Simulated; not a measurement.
# SnO2 with vanadium replacing Sn: a run for the field gradients

```yaml
crystal:
  lattice:
    - [4.738, 4.738, 0.0]
    - [-4.738, 4.738, 0.0]
    - [0.0, 0.0, 9.5595]
  atoms:
    - { symbol: V, position: [0.0, 0.0, 0.000259525], spin: 1.0 }
    - { symbol: Sn, position: [0.0, 0.0, 0.3297141433] }
    - { symbol: Sn, position: [0.0, 0.0, 0.6708966205] }
    - { symbol: Sn, position: [0.5, 0.5, 0.0004390419] }
    - { symbol: Sn, position: [0.5, 0.5, 0.33337721] }
    - { symbol: Sn, position: [0.5, 0.5, 0.6675648326] }
    - { symbol: Sn, position: [0.5, 0.0, 0.1647146452] }
    - { symbol: Sn, position: [0.5, 0.0, 0.5003082181] }
    - { symbol: Sn, position: [0.5, 0.0, 0.835795158] }
    - { symbol: Sn, position: [0.0, 0.5, 0.1646930087] }
    - { symbol: Sn, position: [0.0, 0.5, 0.5004642125] }
    - { symbol: Sn, position: [0.0, 0.5, 0.8360445201] }
    - { symbol: O, position: [0.2939665189, 0.0, 0.0002577268] }
    - { symbol: O, position: [0.3059007696, 0.0, 0.3323640428] }
    - { symbol: O, position: [0.3058712938, 0.0, 0.6681509167] }
    - { symbol: O, position: [0.8036334432, 0.5, 0.0003472175] }
    - { symbol: O, position: [0.8060806238, 0.5, 0.332130528] }
    - { symbol: O, position: [0.8059592561, 0.5, 0.6686761717] }
    - { symbol: O, position: [0.5, 0.304874816, 0.1665157567] }
    - { symbol: O, position: [0.5, 0.3057964789, 0.5003915722] }
    - { symbol: O, position: [0.5, 0.3048543781, 0.834452438] }
    - { symbol: O, position: [0.0, 0.8117753946, 0.156027256] }
    - { symbol: O, position: [0.0, 0.8060906745, 0.5003325503] }
    - { symbol: O, position: [0.0, 0.8117573583, 0.8444947342] }
    - { symbol: O, position: [0.7060334811, 0.0, 0.0002577268] }
    - { symbol: O, position: [0.6940992304, 0.0, 0.3323640428] }
    - { symbol: O, position: [0.6941287062, 0.0, 0.6681509167] }
    - { symbol: O, position: [0.1963665568, 0.5, 0.0003472175] }
    - { symbol: O, position: [0.1939193762, 0.5, 0.332130528] }
    - { symbol: O, position: [0.1940407439, 0.5, 0.6686761717] }
    - { symbol: O, position: [0.5, 0.695125184, 0.1665157567] }
    - { symbol: O, position: [0.5, 0.6942035211, 0.5003915722] }
    - { symbol: O, position: [0.5, 0.6951456219, 0.834452438] }
    - { symbol: O, position: [0.0, 0.1882246054, 0.156027256] }
    - { symbol: O, position: [0.0, 0.1939093255, 0.5003325503] }
    - { symbol: O, position: [0.0, 0.1882426417, 0.8444947342] }
magnetization:
  spin_polarized: true
kpoints:
  mp_grid: { grid: [3, 3, 2] }
scf:
  occupations: { method: fermi_dirac, width: 0.01 }
hamiltonian:
  xc: pbe
  pseudopotentials: { kind: nc, accuracy: standard }
output:
  forces: true
  stress: true
  populations: true
  efg:
    quadrupole_moments_barn: { V: -0.052, Sn: -0.132, O: -0.02558 }
    contact_densities: true
```

The quadrupole moment typed for Sn is that of the 23.9 keV Mössbauer state of ¹¹⁹Sn; the ground state has I = 1/2 and no quadrupole moment.

```sh
dft run input.yaml --threads 4 --pin off --max-ram 10240MiB --backend cpu --events-out ev --progress --plain --runs-dir out
```

Question: Does this calculation finish, and if not, why?

Answer: The program refused the input. The program says:

```
Error: output.efg without hamiltonian.pseudopotentials.kind: paw|paw_fr|all_electron or hamiltonian.pseudopotentials.kind: all_electron — the all-electron EFG reconstruction needs the PAW one-centre densities; drop the efg request, or set kind: paw (paw_fr under spin-orbit coupling) (under a functional that reads the kinetic-energy density, kind: paw is refused in some combinations and carries risks of its own in the rest: see hamiltonian.xc for the refusals and hamiltonian.pseudopotentials.kind for the risks, both in the input reference; kind: paw is refused beside gw.static_remainder)
```

Against a sound input the change was `hamiltonian.pseudopotentials`: {kind: paw} → {kind: nc, accuracy: standard}.

With the sound settings the run converges and gives V_zz (10²¹ V/m²) V 10.59 (η 0.16), Sn2 7.43 (η 0.28), Sn3 7.39 (η 0.29), Sn4 5.92 (η 0.22), Sn5 5.72 (η 0.52), Sn6 5.78 (η 0.50), among others; a site carries the number of its first atom in the input. These hold for the positions as typed, which a relaxation reached. The defect repeats with the cell of 36 atoms, so it feels its images: sites between two images don't show the values beside a lone defect, and zeros or small values of η there can come from the images' arrangement. O and Sn carry a gradient in the pure host already, so the values there aren't the defect's effect alone. The centre was started off its lattice site, so that it could distort. The gap on the mesh is only 0.15 eV, so the electronic state itself may be unsound. Without spin–orbit coupling (the program notes it for Sn) the gradients can shift by some per cent, and by up to a factor of two as the program warns. The cell keeps the host's lattice, and with the defect in it the PBE pressure is 7 GPa.
